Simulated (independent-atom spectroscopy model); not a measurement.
# X-ray reflectivity of WSe₂ / WO₃ / B₄C / CeO₂ / GaAs

Simulated: specular X-ray reflectivity by Parratt recursion with Névot-Croce roughness and Henke factors; no beam divergence or background; θ is the grazing angle of incidence, not 2θ. Photon energy 10000 eV; layers from the top.

```csv
layer,density (g/cm³),thickness (nm),roughness of its top (nm)
WSe₂,8.35,1.72,0.57
WO₃,6.09,5.67,0.37
B₄C,2.52,15.4,0.35
CeO₂,6.45,28.9,0.57
GaAs,5.32,substrate,0.71
```

(θ (°), log₁₀ R): (0.070, -0.01), (0.090, -0.02), (0.110, -0.02), (0.130, -0.02), (0.150, -0.03), (0.170, -0.04), (0.190, -0.06), (0.210, -0.15), (0.230, -0.18), (0.250, -0.10), (0.270, -0.20), (0.290, -0.77), (0.310, -1.43), (0.330, -1.07), (0.350, -0.84), (0.370, -0.97), (0.390, -1.08), (0.410, -1.36), (0.430, -2.17), (0.450, -2.52), (0.470, -2.37), (0.490, -2.06), (0.510, -1.91), (0.530, -2.18), (0.550, -2.85), (0.570, -3.17), (0.590, -3.05), (0.610, -2.40), (0.630, -2.13), (0.650, -2.18), (0.670, -2.33), (0.690, -2.42), (0.710, -2.67), (0.730, -2.97), (0.750, -2.69), (0.770, -2.53), (0.790, -2.55), (0.810, -2.56), (0.830, -2.61), (0.850, -2.88), (0.870, -3.38), (0.890, -3.54), (0.910, -3.53), (0.930, -3.45), (0.950, -3.25), (0.970, -3.27), (0.990, -3.60), (1.010, -4.10), (1.030, -4.28), (1.050, -4.17)

The reflectivity stays below one half from 0.29° on. Away from its ends the grid shows 7 minima deeper than 0.02 in log₁₀ R, and log₁₀ R is -4.2 at 1.05°. Above the critical angle this step would barely resolve the fastest fringes.
